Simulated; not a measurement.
MgSe (rock salt, Fm-3m), a = 5.508 Å, b = 5.508 Å, c = 5.508 Å, α = 90.00°, β = 90.00°, γ = 90.00°; the cell used has 2 atoms.

This is the PBE-relaxed structure.

**Question.** All from DFT-PBE with PAW potentials, unless another level is named. Estimate the electron effective mass.

**Answer.** 0.24, 0.24, 0.48 mₑ (principal values).

**Question.** Next, the hole effective mass, band 3 of 3 at the edge?

**Answer.** 0.16 along [100], 0.13 along [110], 0.13 along [111] (mₑ).

**Question.** Next, the conduction-band minimum?

**Answer.** at X (3 equivalent valleys).

**Question.** Predict the weight of the valence-edge state by species (Voronoi cells).

**Answer.** Se 87 %, Mg 13 %.

The PBE relaxation kept the symmetry of its start. Spin–orbit coupling is left out wherever it is not named.

Potentials: the later of the program's two PAW sets.

Edges and masses are those of Kohn–Sham bands, whose gap is no quasiparticle gap.
